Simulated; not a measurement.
CaO (rock salt, Fm-3m) under volume change, the unnamed program at the HSE06 level (PAW), scaled uniformly.

| V (Å³/atom) | E − E(relaxed) (meV/atom) | P (GPa) |
|---|---|---|
| 12.565 | 47.2 | 13.25 |
| 12.979 | 19.8 | 8.11 |
| 13.393 | 4.7 | 3.73 |
| 13.807 | 0.0 | 0.00 |
| 14.221 | 4.2 | -3.17 |
| 14.636 | 16.0 | -5.89 |
| 15.050 | 34.3 | -8.20 |

What does a third-order Birch–Murnaghan fit give for V₀, B₀ and B′?

V₀ = 13.81 Å³/atom, B₀ = 115 GPa, B′ = 4.3.

Symmetry was held in the HSE06 relaxation.

Potentials: the later of the program's two PAW sets.
